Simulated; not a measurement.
Here is the system:

CsPbF3:
```yaml
crystal:
  lattice:
    - [4.81467, 0.00000, 0.00000]
    - [0.00000, 4.81467, 0.00000]
    - [0.00000, 0.00000, 4.81467]
  atoms:
    - { symbol: Cs, position: [0.50000, 0.50000, 0.50000] }
    - { symbol: Pb, position: [0.00000, 0.00000, 0.00000] }
    - { symbol: F, position: [0.00000, 0.50000, 0.00000] }
    - { symbol: F, position: [0.50000, 0.00000, 0.00000] }
    - { symbol: F, position: [0.00000, 0.00000, 0.50000] }
```

This is the PBEsol-relaxed structure.

Problem. All from DFT-PBEsol with PAW potentials, unless another level is named. Estimate the band gap.

Solution. 2.62 eV (direct).

Problem. Next, the electron effective mass with spin–orbit coupling?

Solution. 0.33 mₑ (isotropic).

Problem. And the valence-band maximum?

Solution. at R.

Space group Pm-3m (cubic perovskite). The workflow started from a Materials Project entry (that database holds measured and hypothetical structures alike); the Crystallography Open Database files this formula in space group No. 221, but the cells were not matched. Its standing as an ambient phase is unchecked. The PBEsol relaxation kept the symmetry of its start; whether a distortion lowers the energy is not shown. Spin–orbit coupling is left out wherever it is not named.

Potentials: the later of the program's two PAW sets.
